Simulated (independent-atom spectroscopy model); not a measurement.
Angle-resolved photoemission from 2.3 nm In₂O₃ on InP

Model calculation of the angle-resolved photoelectron peak ratio of a uniform film on a substrate, with effective attenuation lengths from TPP-2M inelastic mean free paths (nominal band gaps) corrected for elastic scattering by the single-scattering albedo, Dirac-Hartree-Slater cross sections, magic-angle geometry in the dipole approximation. Angles are from the surface normal. Film In₂O₃ (6.96 g/cm³) on InP (4.81 g/cm³), photon energy 1486.7 eV, peaks O 1s (film) and P 2s (substrate).

Attenuation lengths: 1.43 nm for the film peak in the film, 1.85 nm for the substrate peak in the film and 2.38 nm in the substrate.

The ratio is R = R∞·[1 − exp(−d/(L_f cos θ))]/exp(−d/(L_s cos θ)), with L_f and L_s the first two lengths and R∞ = 3.362 the ratio of the bulk signals, which holds the third.

```tsv
emission angle (°)	film/substrate ratio
0	9.30
10	9.54
20	10.3
30	11.9
40	14.9
45	17.5
50	21.3
55	27.5
```
